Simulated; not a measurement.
**Property card for GaSb**

GaSb:
```
CELL_PARAMETERS angstrom
      3.57873     0.00000     0.00000
      0.00000     3.57873     0.00000
      0.00000     0.00000     3.57873
ATOMIC_POSITIONS crystal
  Ga 0.00000 0.00000 0.00000
  Sb 0.50000 0.50000 0.50000
```

Space group Pm-3m (No. 221), CsCl type; conventional cell a = 3.579 Å, b = 3.579 Å, c = 3.579 Å, α = 90.00°, β = 90.00°, γ = 90.00°.

Method: r²SCAN in a plane-wave PAW code. Structure relaxed to zero pressure with the same functional. Other levels are named where they apply.

Cell and energy:

```json
{
 "volume_per_atom": "22.92 Å³",
 "density": "6.94 g/cm³",
 "Formation energy from the elements (no fitted shifts)": "0.27 eV/atom"
}
```

Electronic structure:

```json
{
  "electronic_character": "metallic (no gap)",
  "Density of states at the Fermi level": "0.51 states/eV per atom (mean over ±0.08 eV)",
  "Gap with spin–orbit coupling": "none (metallic)"
}
```

Mechanics:

```json
{
  "Elastic constants (relaxed ions, GPa)": "C11 = 42.9, C12 = 60.3, C44 = 8.8",
  "mechanical_stability": "unstable (C has a negative eigenvalue)"
}
```

Charges:

```json
{
 "bader_charges": "Ga +0.18, Sb -0.18 e"
}
```

A made-up cell: these elements were put on the sites of a structure type; neither database checked (COD, Materials Project) lists it. It is not the phase usual at ambient conditions (space group No. 216). Symmetry was held in the r²SCAN relaxation. As this level gives no gap, shear constants depend on the k-mesh and smearing (Fermi–Dirac, 0.1 eV here). The references are the lowest solids computed at this level, not always the standard phases. Scalar-relativistic: spin–orbit coupling is off unless named, which matters more the heavier the elements.

Potentials: the earlier of the program's two PAW sets. The files were generated under PBE; for other functionals the program regenerates the frozen cores, and for LDA and PBEsol the local potential too.
